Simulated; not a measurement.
In DFT-r²SCAN with PAW potentials, ZnGeN2 in the orthorhombic phase (Pna2_1; Zn on 4a, Ge on 4a, N on 4a, N on 4a) relaxes to a = 5.447 Å, b = 6.425 Å, c = 5.188 Å. Zn has 4 nearest neighbours from 2.03 Å (tetrahedral); Ge has 4 nearest neighbours from 1.85 Å (tetrahedral); N on 4a has 4 nearest neighbours from 1.86 Å (tetrahedral). Against the elements it lies at -0.33 eV/atom, with no fitted shifts.

It is gapped at this level: 2.30 eV (direct). The valence maximum lies at Γ and the conduction minimum at Γ.

The cell was relaxed with r²SCAN under the symmetry of its start. The references are the lowest solids computed at this level, not always the standard phases (solids in place of the gases). Scalar-relativistic: spin–orbit coupling is off unless named, which matters more the heavier the elements.

Potentials: the later of the program's two PAW sets.
